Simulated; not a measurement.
In DFT-PBE with PAW potentials, LaAs in the rock salt structure (Fm-3m) relaxes to a = 6.195 Å. La has 6 nearest neighbours from 3.10 Å (octahedral); As has 6 nearest neighbours from 3.10 Å (octahedral). Its formation energy from the elements is -1.57 eV/atom, with no fitted shifts.

Electronic character: metallic (no gap). Gap from PBE with spin–orbit coupling: none (metallic).

The bulk modulus is 64.9 GPa. The relaxed-ion elastic constants in GPa are C11 = 149, C12 = 23.2, C44 = 28.7. The elastic constants imply a Debye temperature near 274 K. The highest mode at Γ lies at 123 cm^-1. Bader charges are La +1.58, As -1.58 e.

The workflow started from a Materials Project entry (that database holds measured and hypothetical structures alike); the Crystallography Open Database files this formula in space group No. 225, but the cells were not matched. Whether it is the stable phase at ambient conditions was not checked. Symmetry was held in the PBE relaxation; of distortions, only those at the zone centre were tested. A small band overlap can be real or an error of a semilocal functional. As this level gives no gap, shear constants depend on the k-mesh and smearing (Fermi–Dirac, 0.1 eV here). As this level gives no gap, phonon frequencies hold no LO–TO term and depend on the k-mesh and smearing (Fermi–Dirac, 0.1 eV here). The references are the lowest solids computed at this level, not always the standard phases. Scalar-relativistic: spin–orbit coupling is off unless named, which matters more the heavier the elements.

Potentials: the later of the program's two PAW sets.
